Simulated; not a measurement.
# BiPd3, relaxation

input.yaml:

```yaml
crystal:
  lattice:
    - [4.975105, 0.0, 0.0]
    - [0.0, 3.46694, 0.0]
    - [-1.134315, 0.0, 8.61599]
  atoms:
    - { symbol: Pd, position: [0.888, 0.75, 0.169] }
    - { symbol: Pd, position: [0.112, 0.25, 0.831] }
    - { symbol: Pd, position: [0.455, 0.75, 0.175] }
    - { symbol: Pd, position: [0.545, 0.25, 0.825] }
    - { symbol: Bi, position: [0.715, 0.25, 0.343] }
    - { symbol: Bi, position: [0.285, 0.75, 0.657] }
    - { symbol: Pd, position: [0.764, 0.75, 0.553] }
    - { symbol: Pd, position: [0.236, 0.25, 0.447] }
  symmetry: { tolerance: 0.0003 }
kpoints:
  mp_grid: { grid: [4, 5, 2], shift: [0, 0, 0] }
magnetization:
  spin_polarized: false
scf:
  occupations: { method: gaussian, width: 0.1688 }
  lower_state_search: "off"
hamiltonian:
  pseudopotentials: { kind: paw }
  xc: pbe
basis:
  ecutwfc: 420
  fft_grid_basis: typed
relax:
  max_steps: 40
  cell: { p_target: 0.0 }
  f_tol: 0.03
output:
  forces: true
  stress: true
  eigenvalues: true
  bader: true
  populations: true
  elf: true
  write_potential: true
  volumetric_format: npy
  dos:
    e_range: [-12, 8]
    de: 0.05
    projected: { site_lists: { Bi: [Bi], Pd: [Pd] } }
  write_density: true
checkpoint:
  read: saved_state
```

Run with:

```bash
dft run input.yaml --threads 2 --pin off --max-ram 3584MiB --backend cpu --events-out ev --progress --plain --runs-dir out
```

Origin of the cell: a known structure type with other elements, at an estimated volume, so it need not be a known compound.

The saved state is a converged single point of the same cell.

Output (shortened):

```
Pseudopotentials: kind: paw
Pseudopotential: Pd, paw, valence charge 18, recommended cutoff 420 eV (normal), Pd.paw
Pseudopotential: Bi, paw, valence charge 15, recommended cutoff 420 eV (normal), Bi.paw
Functional definition: PBE
  exchange = pbe_x(kappa = kappa, mu = beta*pi^2/3)
  correlation = pbe_c(beta = beta)
Crystal: 8 atoms, lattice volume = 148.612 Å³
Basis set: ecut = 420 eV, 2915 PW (Γ), exchange–correlation on 72×48×120 points (8 copies of the dense FFT grid, shifted against one another)
Bands: 83, of which v1, the nominal top of the filled ones, is band 69 counted from 1 (68 counted from 0)
Symmetry: 4 space group operations
Space group: P21/m (ITA 11), of the structure as read, at distance tolerance 1.6e-3 Å
[… 6 lines left out …]
Initial density: read from a saved state, or passed on in memory by an earlier SCF of this step, an earlier step, the calling program or the single point that the run made first
Functional: x = pbe(κ = 0.804, μ = 0.219515), c = pbe(β = 0.066725)
SCF iter   1: F=—  HF=-66622.277249 eV  Δρ=3.97e-3  dr2=9.20e-3
SCF iter   2: F=—  HF=-66622.277574 eV  Δρ=2.03e-3  dr2=3.28e-3
SCF iter   3: F=—  HF=-66622.277540 eV  Δρ=2.75e-4  dr2=2.62e-4
SCF iter   4: F=—  HF=-66622.277513 eV  Δρ=9.91e-5  dr2=4.32e-5
SCF iter   5: F=—  HF=-66622.277485 eV  Δρ=3.42e-5  dr2=4.55e-6
SCF iter   6: F=—  HF=-66622.277485 eV  Δρ=1.26e-5  dr2=6.77e-7
SCF iter   7: F=-66622.277485 eV  HF=-66622.277485 eV  Δρ=3.83e-6  dr2=4.80e-8
relax step   1: F+E_penalty+E_count = -66622.277485 eV  Δ(F+E_penalty+E_count) = +0.000e0 eV  max|allowed force component| = 1.054e1 eV/Å  Δτ_max = 0.0000 Å  P = +37.972 GPa  Ω = 148.612 Å³ […]
relax step   2: F+E_penalty+E_count = -66628.447116 eV  Δ(F+E_penalty+E_count) = -6.170e0 eV  max|allowed force component| = 1.231e0 eV/Å  Δτ_max = 0.1922 Å  P = +2.694 GPa  Ω = 165.431 Å³  e […]
relax step   3: F+E_penalty+E_count = -66629.725208 eV  Δ(F+E_penalty+E_count) = -1.278e0 eV  max|allowed force component| = 9.087e-1 eV/Å  Δτ_max = 0.1920 Å  P = +0.901 GPa  Ω = 157.320 Å³ […]
relax step   4: F+E_penalty+E_count = -66630.637360 eV  Δ(F+E_penalty+E_count) = -9.122e-1 eV  max|allowed force component| = 5.159e-1 eV/Å  Δτ_max = 0.1950 Å  P = +2.658 GPa  Ω = 149.612 Å³ […]
relax step   5: F+E_penalty+E_count = -66630.896863 eV  Δ(F+E_penalty+E_count) = -2.595e-1 eV  max|allowed force component| = 5.278e-1 eV/Å  Δτ_max = 0.1416 Å  P = +2.434 GPa  Ω = 148.116 Å³ […]
relax step   6: F+E_penalty+E_count = -66631.212023 eV  Δ(F+E_penalty+E_count) = -3.152e-1 eV  max|allowed force component| = 3.865e-1 eV/Å  Δτ_max = 0.2000 Å  P = +1.086 GPa  Ω = 147.197 Å³ […]
relax step   7: F+E_penalty+E_count = -66631.393898 eV  Δ(F+E_penalty+E_count) = -1.819e-1 eV  max|allowed force component| = 2.102e-1 eV/Å  Δτ_max = 0.1919 Å  P = +0.146 GPa  Ω = 146.501 Å³ […]
relax step   8: F+E_penalty+E_count = -66631.512741 eV  Δ(F+E_penalty+E_count) = -1.188e-1 eV  max|allowed force component| = 1.201e-1 eV/Å  Δτ_max = 0.1408 Å  P = +1.133 GPa  Ω = 145.472 Å³ […]
relax step   9: F+E_penalty+E_count = -66631.592408 eV  Δ(F+E_penalty+E_count) = -7.967e-2 eV  max|allowed force component| = 1.883e-1 eV/Å  Δτ_max = 0.0918 Å  P = -0.600 GPa  Ω = 147.619 Å³ […]
relax step  10: F+E_penalty+E_count = -66631.644511 eV  Δ(F+E_penalty+E_count) = -5.210e-2 eV  max|allowed force component| = 4.727e-1 eV/Å  Δτ_max = 0.1294 Å  P = +0.833 GPa  Ω = 145.375 Å³ […]
relax step  11: F+E_penalty+E_count = -66631.738227 eV  Δ(F+E_penalty+E_count) = -9.372e-2 eV  max|allowed force component| = 6.726e-2 eV/Å  Δτ_max = 0.1013 Å  P = -0.210 GPa  Ω = 145.805 Å³ […]
relax step  12: F+E_penalty+E_count = -66631.755834 eV  Δ(F+E_penalty+E_count) = -1.761e-2 eV  max|allowed force component| = 8.435e-2 eV/Å  Δτ_max = 0.0706 Å  P = +0.162 GPa  Ω = 144.755 Å³ […]
[… 3 lines left out …]
relax step  16: F+E_penalty+E_count = -66631.836077 eV  Δ(F+E_penalty+E_count) = -2.588e-2 eV  max|allowed force component| = 9.287e-2 eV/Å  Δτ_max = 0.0975 Å  P = -0.169 GPa  Ω = 142.851 Å³ […]
relax step  17: F+E_penalty+E_count = -66631.844817 eV  Δ(F+E_penalty+E_count) = -8.739e-3 eV  max|allowed force component| = 5.891e-2 eV/Å  Δτ_max = 0.1437 Å  P = +0.897 GPa  Ω = 141.138 Å³ […]
relax step  18: F+E_penalty+E_count = -66631.848256 eV  Δ(F+E_penalty+E_count) = -3.439e-3 eV  max|allowed force component| = 2.903e-2 eV/Å  Δτ_max = 0.0259 Å  P = -0.599 GPa  Ω = 142.825 Å³ […]
relax step  19: F+E_penalty+E_count = -66631.850276 eV  Δ(F+E_penalty+E_count) = -2.021e-3 eV  max|allowed force component| = 6.099e-3 eV/Å  Δτ_max = 0.0150 Å  P = +0.005 GPa  Ω = 142.274 Å³ […]
relax step  20: F+E_penalty+E_count = -66631.850364 eV  Δ(F+E_penalty+E_count) = -8.746e-5 eV  max|allowed force component| = 2.493e-3 eV/Å  Δτ_max = 0.0032 Å  P = +0.015 GPa  Ω = 142.239 Å³ […]
relax step  21: F+E_penalty+E_count = -66632.016137 eV  Δ(F+E_penalty+E_count) = -1.658e-1 eV  max|allowed force component| = 1.056e-2 eV/Å  Δτ_max = 0.0000 Å  P = +2.277 GPa  Ω = 142.239 Å³  stress off target by 3.58e0 GPa […]
relax step  22: F+E_penalty+E_count = -66632.098985 eV  Δ(F+E_penalty+E_count) = -8.285e-2 eV  max|allowed force component| = 3.630e-2 eV/Å  Δτ_max = 0.0482 Å  P = +0.297 GPa  Ω = 143.801 Å³ […]
relax step  23: F+E_penalty+E_count = -66632.105494 eV  Δ(F+E_penalty+E_count) = -6.509e-3 eV  max|allowed force component| = 1.292e-2 eV/Å  Δτ_max = 0.0389 Å  P = +0.187 GPa  Ω = 143.831 Å³ […]
relax step  24: F+E_penalty+E_count = -66632.104950 eV  Δ(F+E_penalty+E_count) = +5.440e-4 eV  max|allowed force component| = 1.845e-2 eV/Å  Δτ_max = 0.0133 Å  P = -0.388 GPa  Ω = 144.474 Å³ […]
relax step  25: F+E_penalty+E_count = -66632.105928 eV  Δ(F+E_penalty+E_count) = -4.339e-4 eV  max|allowed force component| = 3.916e-3 eV/Å  Δτ_max = 0.0050 Å  P = +0.047 GPa  Ω = 143.982 Å³ […]
relax step  26: F+E_penalty+E_count = -66632.105951 eV  Δ(F+E_penalty+E_count) = -2.358e-5 eV  max|allowed force component| = 2.892e-3 eV/Å  Δτ_max = 0.0022 Å  P = +0.003 GPa  Ω = 144.028 Å³ […]
relax step  27: F+E_penalty+E_count = -66632.106130 eV  Δ(F+E_penalty+E_count) = -1.783e-4 eV  max|allowed force component| = 2.958e-3 eV/Å  Δτ_max = 0.0000 Å  P = +0.000 GPa  Ω = 144.028 Å³  stress off target by 1.36e-2 GPa […]
SCF 27 converged in 6 iterations: F = -66632.106130 eV  dr2 = 6.97e-12
basis re-selected at this cell: Δ(F+E_penalty+E_count) = -1.783e-4 eV, ΔP = -0.003 GPa vs the last step (what re-selecting the basis moved, of the pressure what is left beyond the Pulay corre […]
SCF converged after 6 iterations
Free energy (F): -66632.106130 eV
Harris-Foulkes:  -66632.106130 eV  (|F-HF|=2.91e-11)
Internal energy: -66632.058729 eV  (E = F + TS)
E sigma→0 (E₀):  -66632.082429 eV
Entropy (-TS):   -0.047401 eV (-5.925 meV/atom)
Fermi energy:    17.384918 eV
--- Per-component energies (eV) ---
  E_band       = -1072.843288
  E_kinetic    = 3694.865415
  E_local      = -14504.666121  (includes V_loc(G=0)·N_el)
  E_nonlocal   = 2432.037284
  E_hartree    = 5712.044626
  E_xc         = -1313.403447
  E_vxc        = -1557.020621  (∫ρ·V_xc dr)
  E_paw        = -43837.123238  (= ΣΔE_a)
  E_vpaw       = -2562.148915  (= ΣTr[D̂ρ^β])
  E_aug_tail   = 0.000379  (compensation charges beyond the density's cutoff)
  E_ewald      = -18815.813626
  E_smearing   = -0.047401  (= −TS)
  Σ components = -66632.106130   (vs F -66632.106130, Δ=0.00e0)
--- Forces (eV/Å), atoms counted from 1 ---
  atom   1  Pd     0.000549     0.000000    -0.000025
  atom   2  Pd    -0.000549    -0.000000     0.000025
  atom   3  Pd     0.000439    -0.000000     0.002067
  atom   4  Pd    -0.000439     0.000000    -0.002067
  atom   5  Bi    -0.002958    -0.000000     0.000547
  atom   6  Bi     0.002958     0.000000    -0.000547
  atom   7  Pd    -0.001089    -0.000000    -0.000456
  atom   8  Pd     0.001089     0.000000     0.000456
  max |Σ_I F_I| component: 0.0 eV/Å
--- Stress (GPa, compression-positive) ---
       -0.011518      -0.000000       0.004637
       -0.000000      -0.000308       0.000000
        0.004637       0.000000       0.012697
  P = ⅓ Tr σ = 0.0003 GPa (0.003 kbar)
--- Relaxed structure (25 steps of the walk, 23 accepted, 2 SCFs on fresh bases) ---
  F+E_penalty+E_count = -66632.106130 eV   max|allowed force component| = 2.958e-3 eV/Å   (the final SCF, on the basis selected at the relaxed cell)
  cell:  # Å, volume = 144.0277 Å³
    - [5.798650, 0.0, -0.347727]
    - [0.0, 4.206756, 0.0]
    - [-1.924283, 0.0, 6.019738]
  atoms:
    - { symbol: Pd, position: [0.929917, 0.75, 0.120405] }
    - { symbol: Pd, position: [0.070083, 0.25, 0.879595] }
    - { symbol: Pd, position: [0.414186, 0.75, 0.132348] }
    - { symbol: Pd, position: [0.585814, 0.25, 0.867652] }
    - { symbol: Bi, position: [0.749833, 0.25, 0.336977] }
    - { symbol: Bi, position: [0.250167, 0.75, 0.663023] }
    - { symbol: Pd, position: [0.728098, 0.75, 0.633911] }
    - { symbol: Pd, position: [0.271902, 0.25, 0.366089] }
--- Löwdin populations: 8 sites ---
  site symbol       q [e]
     0     Pd     17.4594
     1     Pd     17.4594
     2     Pd     17.4363
     3     Pd     17.4363
     4     Bi     15.7462
     5     Bi     15.7462
     6     Pd     17.4523
     7     Pd     17.4523
  spilling = 0.013126 (of n_electrons = 138.000000)
--- Bader charges: 8 sites ---
  site symbol  charge [e]  shift [e]
     0     Pd     -0.1683     0.0000
     1     Pd     -0.1683     0.0000
     2     Pd     -0.2179     0.0000
     3     Pd     -0.2178     0.0000
     4     Bi      0.6306     0.0000
     5     Bi      0.6306     0.0000
     6     Pd     -0.2444     0.0000
     7     Pd     -0.2444     0.0000
  estimated error of the sums over rays = 5.8e-4 e
```

The starting structure.

Space group P2_1/m (No. 11); the run's cell has a = 4.975 Å, b = 3.467 Å, c = 8.690 Å, α = 90.00°, β = 97.50°, γ = 90.00°. Shortest distances: Pd–Pd 2.16 Å, Bi–Pd 2.51 Å, Bi–Bi 3.47 Å.

After:

Space group P2_1/m (No. 11); the run's cell has a = 5.809 Å, b = 4.207 Å, c = 6.320 Å, α = 90.00°, β = 111.16°, γ = 90.00°. Shortest distances: Bi–Pd 2.77 Å, Pd–Pd 2.79 Å, Bi–Bi 3.58 Å.

- Free energy lowered by: 1228.6 meV/atom
- Volume change: -3.08 %
- Final pressure: 0.00 GPa
- Relaxation steps listed: 27

Caveats: no spin-orbit coupling, though heavy elements are present; the given cell is far from equilibrium, with atoms too close or a volume far off; the k mesh is coarse if the cell is a metal; the relaxation held the start's symmetry, so the end may be a saddle point; wide smearing.

Time: 4.6 min on 2 threads of Arm Neoverse V1, on a shared host, peak memory 0.57 GiB, from a saved density.
